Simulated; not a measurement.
A run. Input:

Input:
```yaml
crystal:
  lattice:
    - [1.5868528371, 0.9161699127, 6.2721619358]
    - [-1.5868528371, 0.9161699127, 6.2721619358]
    - [0.0, -1.8323398253, 6.2721619358]
  atoms:
    - { symbol: W, position: [0.000670861, 0.000670861, 0.000670861] }
    - { symbol: S, position: [0.4169193707, 0.4169193707, 0.4169193707] }
    - { symbol: S, position: [0.2511127683, 0.2511127683, 0.2511127683] }
kpoints:
  mp_grid: { grid: [10, 10, 10] }
hamiltonian:
  xc: r2scan
  dispersion: d4
  pseudopotentials: { paw: { folder: ./paw }, kind: paw }
scf:
  occupations: { method: gaussian, width: 0.01 }
relax:
  f_tol: 0.002
  max_steps: 60
  cell: { stress_tol: 0.015 }
output: { eigenvalues: true }
```

Output (shortened):

```
basis.fft_grid_basis auto: the FFT boxes are laid along the combinations [[1, 0, -1], [0, 1, -1], [0, 0, 1]] of the cell's own vectors, 3.174, 3.174 and 6.534 …
Pseudopotential: W, paw, valence charge 14
Pseudopotential: S, paw, valence charge 6
Functional definition: r2SCAN
Crystal: 3 atoms, lattice volume = 54.712 Å³
Basis set: ecut = 500 eV, 1391 PW (Γ), FFT grids on a1−a3, a2−a3, a3, exchange–correlation on 96×96×192 points (64 copies of the dense FFT grid, shifted against one another)
Bands: 17, of which v1, the nominal top of the filled ones, is band 13 counted from 1 (12 counted from 0)
Symmetry: 6 space group operations
Space group: R3m (ITA 160), of the structure as read, at distance tolerance 3.8e-5 Å
k-points: 116 of 1000 (time reversal used)
SCF iter   1: F=—  HF=-12213.166261 eV  |F-HF|=—  |Δ(HF+E_count)|=         —  Δρ=3.99e-2  dr2=1.22e0  dr2_τ=7.39e-2  ethr=3.10e-3  ⟨swp⟩=6.6  Hψ=12368  notcnv=0
preconditioner: auto → none
SCF iter   2: F=—  HF=-12213.158955 eV  |F-HF|=—  |Δ(HF+E_count)|=   7.31e-3  Δρ=2.61e-2  dr2=8.21e-1  dr2_τ=2.11e-2  ethr=3.10e-3  ⟨swp⟩=3.2  Hψ=4428  notcnv=0
SCF iter   3: F=—  HF=-12213.122832 eV  |F-HF|=—  |Δ(HF+E_count)|=   3.61e-2  Δρ=1.94e-2  dr2=4.92e-1  dr2_τ=5.13e-2  ethr=3.10e-3  ⟨swp⟩=3.0  Hψ=3586  notcnv=0
SCF iter   4: F=—  HF=-12213.059868 eV  |F-HF|=—  |Δ(HF+E_count)|=   6.30e-2  Δρ=8.52e-3  dr2=4.91e-2  dr2_τ=9.49e-4  ethr=1.89e-3  ⟨swp⟩=2.0  Hψ=3145  notcnv=0
SCF iter   5: F=—  HF=-12213.059470 eV  |F-HF|=—  |Δ(HF+E_count)|=   3.98e-4  Δρ=2.16e-3  dr2=2.62e-3  dr2_τ=7.57e-5  ethr=1.89e-4  ⟨swp⟩=2.8  Hψ=3124  notcnv=0
SCF iter   6: F=—  HF=-12213.059601 eV  |F-HF|=—  |Δ(HF+E_count)|=   1.31e-4  Δρ=3.33e-4  dr2=7.21e-5  dr2_τ=4.65e-6  ethr=1.01e-5  ⟨swp⟩=3.0  Hψ=3465  notcnv=0
SCF iter   7: F=—  HF=-12213.059622 eV  |F-HF|=—  |Δ(HF+E_count)|=   2.09e-5  Δρ=1.27e-4  dr2=2.05e-5  dr2_τ=8.23e-7  ethr=2.77e-7  ⟨swp⟩=2.6  Hψ=3746  notcnv=0
SCF iter   8: F=—  HF=-12213.059619 eV  |F-HF|=—  |Δ(HF+E_count)|=   2.82e-6  Δρ=6.79e-5  dr2=1.21e-6  dr2_τ=8.59e-8  ethr=7.90e-8  ⟨swp⟩=2.1  Hψ=2603  notcnv=0
SCF iter   9: F=-12213.059620 eV  HF=-12213.059620 eV  |F-HF|=4.49e-8  |Δ(HF+E_count)|=   7.58e-7  Δρ=9.30e-6  dr2=7.53e-8  dr2_τ=8.02e-9  ethr=3.85e-10  ⟨swp⟩=4.8  Hψ=9917  notcnv=0
SCF 1 converged in 9 iterations: F = -12213.059620 eV  dr2 = 7.53e-8
relax step   1: F+E_penalty+E_count = -12213.05962018 eV  Δ(F+E_penalty+E_count) = +0.000e0 eV  max|allowed force component| = 4.624e-3 eV/Å  Δτ_max = 0.0000 Å  P = -0.021 GPa  Ω = 54.712 Å³  (9 SCF iters, dr2 threshold 1.00e-7 eV, accepted)
Crystal: 3 atoms, lattice volume = 54.716 Å³
iter 1 solved again at ethr=2.43e-9 eV; its pass at ethr=3.10e-3 eV (dr2=6.32e-7 eV) is discarded
SCF iter   1: F=—  HF=-12213.059619 eV  |F-HF|=—  |Δ(HF+E_count)|=         —  Δρ=3.39e-5  dr2=6.25e-7  dr2_τ=1.48e-6  ethr=2.43e-9  ⟨swp⟩=3.3  Hψ=13034  notcnv=0
preconditioner: auto → none
SCF iter   2: F=—  HF=-12213.059620 eV  |F-HF|=—  |Δ(HF+E_count)|=   7.90e-7  Δρ=2.07e-5  dr2=5.16e-7  dr2_τ=4.35e-8  ethr=2.41e-9  ⟨swp⟩=2.0  Hψ=3248  notcnv=0
SCF iter   3: F=—  HF=-12213.059620 eV  |F-HF|=—  |Δ(HF+E_count)|=   3.49e-8  Δρ=1.60e-5  dr2=2.75e-7  dr2_τ=1.84e-8  ethr=1.99e-9  ⟨swp⟩=2.1  Hψ=2758  notcnv=0
SCF iter   4: F=—  HF=-12213.059620 eV  |F-HF|=—  |Δ(HF+E_count)|=   2.54e-8  Δρ=6.48e-6  dr2=3.46e-8  dr2_τ=8.81e-10  ethr=1.06e-9  ⟨swp⟩=1.0  Hψ=1973  notcnv=0
SCF iter   5: F=—  HF=-12213.059620 eV  |F-HF|=—  |Δ(HF+E_count)|=  5.88e-10  Δρ=2.24e-6  dr2=4.76e-9  dr2_τ=2.00e-10  ethr=1.33e-10  ⟨swp⟩=2.4  Hψ=2627  notcnv=0
SCF iter   6: F=-12213.059620 eV  HF=-12213.059620 eV  |F-HF|=2.00e-11  |Δ(HF+E_count)|=  2.76e-10  Δρ=7.43e-7  dr2=1.62e-10  dr2_τ=9.97e-12  ethr=8.26e-12  ⟨swp⟩=5.5  Hψ=7358  notcnv=0
SCF 2 converged in 6 iterations: F = -12213.059620 eV  dr2 = 1.62e-10
relax step   2: F+E_penalty+E_count = -12213.05961985 eV  Δ(F+E_penalty+E_count) = +3.305e-7 eV  max|allowed force component| = 2.836e-3 eV/Å  Δτ_max = 0.0004 Å  P = +0.007 GPa  Ω = 54.716 Å³  energy of the carried Pulay correction = -7.259e-7 eV  (6 SCF …
Crystal: 3 atoms, lattice volume = 54.711 Å³
iter 1 solved again at ethr=4.53e-10 eV; its pass at ethr=3.10e-3 eV (dr2=1.18e-7 eV) is discarded
SCF iter   1: F=—  HF=-12213.059621 eV  |F-HF|=—  |Δ(HF+E_count)|=         —  Δρ=1.38e-5  dr2=1.25e-7  dr2_τ=3.66e-7  ethr=4.53e-10  ⟨swp⟩=3.6  Hψ=13552  notcnv=0
preconditioner: auto → none
SCF iter   2: F=—  HF=-12213.059621 eV  |F-HF|=—  |Δ(HF+E_count)|=   3.32e-7  Δρ=1.15e-5  dr2=1.80e-7  dr2_τ=7.38e-9  ethr=4.53e-10  ⟨swp⟩=3.0  Hψ=4233  notcnv=0
SCF iter   3: F=—  HF=-12213.059621 eV  |F-HF|=—  |Δ(HF+E_count)|=   1.94e-8  Δρ=6.24e-6  dr2=3.72e-8  dr2_τ=4.45e-9  ethr=4.53e-10  ⟨swp⟩=2.0  Hψ=2766  notcnv=0
SCF iter   4: F=—  HF=-12213.059621 eV  |F-HF|=—  |Δ(HF+E_count)|=   3.02e-9  Δρ=2.87e-6  dr2=4.67e-9  dr2_τ=3.02e-10  ethr=1.43e-10  ⟨swp⟩=1.9  Hψ=2401  notcnv=0
SCF iter   5: F=-12213.059621 eV  HF=-12213.059621 eV  |F-HF|=3.57e-10  |Δ(HF+E_count)|=  2.71e-10  Δρ=7.31e-7  dr2=4.87e-10  dr2_τ=1.69e-11  ethr=3.75e-12  ⟨swp⟩=3.9  Hψ=8495  notcnv=0
SCF 3 converged in 5 iterations: F = -12213.059621 eV  dr2 = 4.87e-10
relax step   3: F+E_penalty+E_count = -12213.05962109 eV  Δ(F+E_penalty+E_count) = -1.242e-6 eV  max|allowed force component| = 1.880e-5 eV/Å  Δτ_max = 0.0002 Å  P = +0.002 GPa  Ω = 54.711 Å³  energy of the carried Pulay correction = +1.799e-7 eV  (5 SCF …
Crystal: 3 atoms, lattice volume = 54.711 Å³
iter 1 solved again at ethr=2.02e-6 eV; its pass at ethr=3.10e-3 eV (dr2=5.25e-4 eV) is discarded
SCF iter   1: F=—  HF=-12213.059621 eV  |F-HF|=—  |Δ(HF+E_count)|=         —  Δρ=5.64e-6  dr2=2.31e-8  dr2_τ=1.48e-9  ethr=2.02e-6  ⟨swp⟩=3.0  Hψ=17802  notcnv=0
preconditioner: auto → none
SCF iter   2: F=—  HF=-12213.059620 eV  |F-HF|=—  |Δ(HF+E_count)|=   1.09e-7  Δρ=5.21e-6  dr2=4.76e-8  dr2_τ=1.86e-9  ethr=8.90e-11  ⟨swp⟩=4.1  Hψ=5214  notcnv=0
SCF iter   3: F=—  HF=-12213.059620 eV  |F-HF|=—  |Δ(HF+E_count)|=   9.41e-9  Δρ=3.17e-6  dr2=6.74e-9  dr2_τ=1.13e-9  ethr=8.90e-11  ⟨swp⟩=2.0  Hψ=2776  notcnv=0
SCF iter   4: F=—  HF=-12213.059620 eV  |F-HF|=—  |Δ(HF+E_count)|=  9.70e-10  Δρ=2.08e-6  dr2=3.88e-9  dr2_τ=2.01e-10  ethr=2.59e-11  ⟨swp⟩=2.1  Hψ=2290  notcnv=0
SCF iter   5: F=—  HF=-12213.059620 eV  |F-HF|=—  |Δ(HF+E_count)|=  8.91e-10  Δρ=1.04e-6  dr2=8.18e-10  dr2_τ=4.73e-11  ethr=1.49e-11  ⟨swp⟩=2.6  Hψ=2815  notcnv=0
SCF iter   6: F=—  HF=-12213.059620 eV  |F-HF|=—  |Δ(HF+E_count)|=  1.11e-10  Δρ=7.61e-7  dr2=4.46e-10  dr2_τ=2.48e-11  ethr=3.15e-12  ⟨swp⟩=1.1  Hψ=2007  notcnv=0
SCF iter   7: F=—  HF=-12213.059620 eV  |F-HF|=—  |Δ(HF+E_count)|=  1.04e-10  Δρ=2.27e-7  dr2=3.30e-11  dr2_τ=2.23e-12  ethr=1.71e-12  ⟨swp⟩=2.3  Hψ=2913  notcnv=0
SCF iter   8: F=—  HF=-12213.059620 eV  |F-HF|=—  |Δ(HF+E_count)|=  7.28e-12  Δρ=1.32e-7  dr2=1.35e-11  dr2_τ=6.84e-13  ethr=1.00e-12  ⟨swp⟩=1.0  Hψ=1972  notcnv=0
SCF iter  10: F=-12213.059620 eV  HF=-12213.059620 eV  |F-HF|=0.00e0  |Δ(HF+E_count)|=  5.46e-12  Δρ=6.45e-9  dr2=5.83e-14  dr2_τ=1.81e-15  ethr=1.00e-12  ⟨swp⟩=6.8  Hψ=8938  notcnv=0
SCF 4 converged in 10 iterations: F = -12213.059620 eV  dr2 = 5.83e-14
relax step   4: F+E_penalty+E_count = -12213.05962049 eV  Δ(F+E_penalty+E_count) = +6.017e-7 eV  max|allowed force component| = 1.107e-5 eV/Å  Δτ_max = 0.0000 Å  P = +0.002 GPa  Ω = 54.711 Å³  stress off target by 3.64e-3 GPa  SCF on the basis re-selected at …
basis re-selected at this cell: Δ(F+E_penalty+E_count) = +6.017e-7 eV, ΔP = +0.000 GPa vs the last step
the relaxation is at rest under the 6 symmetry operations that the run kept from its start: a minimum is not shown …
SCF converged after 10 iterations
Free energy (F): -12213.059620 eV
Harris-Foulkes:  -12213.059620 eV  (|F-HF|=0.00e0)
Internal energy: -12213.059620 eV  (E = F + TS)
E sigma→0 (E₀):  -12213.059620 eV
Fermi energy:    11.728101 eV
--- Per-component energies (eV) ---
  E_band       = -219.974206
  E_kinetic    = 635.109435
  E_local      = -1792.500801  (includes V_loc(G=0)·N_el)
  E_nonlocal   = 43.807771
  E_hartree    = 746.788053
  E_xc         = -419.203425
  E_vxc        = -432.042361  (∫ρ·V_xc dr)
  E_paw        = -9841.706763  (= ΣΔE_a)
  E_vpaw       = -189.635841  (= ΣTr[D̂ρ^β])
  E_aug_tail   = 0.000067  (compensation charges beyond the density's cutoff)
  E_vtau       = 21.711411  (kinetic-family band-sum trace: ∫τ·v_τ [+ j·A + Jᵃ·Aᵃ] dr)
  E_ewald      = -1584.082233
  E_disp       = -0.464038  (pairwise vdW)
  E_core_change = -0.807687  (= ΣΔE_core)
  E_smearing   =  0.000000  (= −TS)
  E_closure    =  0.000000  (closes the sum)
  Σ components = -12213.059620   (vs F -12213.059620, Δ=0.00e0)
  [band-id]    e_kinetic+e_local+e_nonlocal+2·e_hartree+e_vxc+e_vpaw+e_augmentation_tail+e_vtau = -219.974213   (vs E_band -219.974206, Δ=-6.74e-6)
--- Forces (eV/Å), atoms counted from 1 ---
  atom   1  W      0.00000000     0.00000000    -0.00000865
  atom   2  S      0.00000000     0.00000000     0.00000967
  atom   3  S      0.00000000     0.00000000     0.00000626
  max |Σ_I F_I| component: 7.28e-6 eV/Å
--- Stress (GPa, compression-positive) ---
        0.003637       0.000000       0.000000
        0.000000       0.003637       0.000000
        0.000000       0.000000      -0.000219
  P = ⅓ Tr σ = 0.0024 GPa (0.024 kbar)
--- Band table (eV; the first three rows and the last of 116) ---
  k-point 0: bands = ["-65.4689", "-29.0817", "-28.9152", "-28.9152", "-5.2154", "-3.1993", "3.2901", "7.3630", "7.3630", "8.6347", "8.6347", "9.3398", "9.9472", "13.4710", "13.4710", "13.7278", "13.7278"]
  k-point 1: bands = ["-65.4670", "-29.0750", "-28.9513", "-28.9235", "-5.0407", "-3.1489", "3.5022", "6.9403", "7.5313", "8.0062", "8.3709", "9.5238", "9.9757", "13.2455", "13.4663", "13.5771", "13.7839"]
  k-point 2: bands = ["-65.4621", "-29.0575", "-29.0447", "-28.9453", "-4.5543", "-3.0088", "4.0431", "6.0432", "7.0288", "7.8040", "7.9793", "9.3063", "9.7404", "12.6630", "13.3129", "13.8371", "14.3999"]
  k-point 115: bands = ["-65.4689", "-29.0818", "-28.9152", "-28.9152", "-5.0375", "-3.5452", "4.2025", "7.2556", "7.3492", "7.3492", "8.6629", "8.6629", "11.0944", "13.5440", "13.5440", "13.6169", "13.6169"]
--- Relaxed structure (3 steps of the walk, 3 accepted, 1 SCFs on fresh bases) ---
  F+E_penalty+E_count = -12213.05962049 eV   max|allowed force component| = 1.107e-5 eV/Å   (the final SCF, on the basis selected at the relaxed cell)
  cell:  # Å, volume = 54.7108 Å³
    - [1.5868052601808833, 0.9161424441336147, 6.272419117902359]
    - [-1.5868052601808833, 0.9161424441336147, 6.272419117902359]
    - [0.0, -1.8322848882172276, 6.272419117909663]
  atoms:
    - { symbol: W, position: [0.0006686937338759629, 0.0006686937338759629, 0.000668693733875963] }
    - { symbol: S, position: [0.4169100796762201, 0.4169100796762201, 0.41691007967622] }
    - { symbol: S, position: [0.2511242265899039, 0.2511242265899039, 0.25112422658990385] }
```

Cost: very roughly 29 core-seconds on shared cores.

The workflow started from a Materials Project entry (that database holds measured and hypothetical structures alike); the Crystallography Open Database files this formula in space group No. 160, but the cells were not matched. It is not the phase usual at ambient conditions (space group No. 194). The cell was relaxed with r²SCAN+D4 under the symmetry of its start; whether a distortion lowers the energy is not shown. No spin polarisation was allowed. Scalar-relativistic: spin–orbit coupling is off unless named, which matters more the heavier the elements.

Potentials: the earlier of the program's two PAW sets. The files were generated under PBE; for other functionals the program regenerates the frozen cores, and for LDA and PBEsol the local potential too.

The program is a plane-wave DFT code.
